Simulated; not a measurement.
ZnGeP2:
```
CELL_PARAMETERS angstrom
     -2.72338     2.72338     5.36529
      2.72338    -2.72338     5.36529
      2.72338     2.72338    -5.36529
ATOMIC_POSITIONS crystal
  Ge 0.50000 0.50000 0.00000
  Ge 0.25000 0.75000 0.50000
  Zn 0.00000 0.00000 0.00000
  Zn 0.75000 0.25000 0.50000
  P  0.37500 0.37919 0.50419
  P  0.62081 0.12500 0.99581
  P  0.87500 0.87081 0.49581
  P  0.12919 0.62500 0.00419
```

This is the r²SCAN-relaxed structure.

All from the unnamed program at the r²SCAN level (PAW), unless another level is named. Estimate the formation energy from the elements (no fitted shifts).

-291 meV/atom.

Give the HSE06 gap on the r²SCAN cell.

1.89 eV.

Predict the conduction-band minimum.

on the M–S line, 36 % of the way from M (4 equivalent valleys).

And the weight of the valence-edge state by species (Voronoi cells)?

P 74 %, Zn 14 %, Ge 11 %.

Space group I-42d (chalcopyrite). The cell was relaxed with r²SCAN under the symmetry of its start; of distortions, only those at the zone centre were tested. The references are the lowest solids computed at this level, not always the standard phases. Spin–orbit coupling is left out wherever it is not named.

Potentials: the later of the program's two PAW sets.
